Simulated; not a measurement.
Values for one crystal, relaxed and computed with HSE06 (plane waves, PAW); other levels are named.

| Quantity | Result |
|---|---|
| Volume per atom | 13.58 Å³ |
| Band gap | 1.82 eV (indirect) |
| Bulk modulus (Birch–Murnaghan fit) | 146 GPa |
| Valence-band maximum | at Γ |
| Smallest direct gap on the standard path | 4.12 eV |
| Gap with spin–orbit coupling | 1.75 eV (at the special points and the edges found without it) |
| Pressure derivative B′ | 4.0 |

Q: Which compound is it?
A. BeS, zinc blende
B. AlP, zinc blende
C. BAs, zinc blende
D. AlAs, zinc blende

A: C, BAs, zinc blende

Space group F-43m (zinc blende). The cell was relaxed with HSE06 under the symmetry of its start. The hybrid was solved on a coarse mesh, the path and, where they were found, the r²SCAN edge points; its band edges are the extreme levels among these. Spin–orbit coupling is left out wherever it is not named.

Potentials: the earlier of the program's two PAW sets.
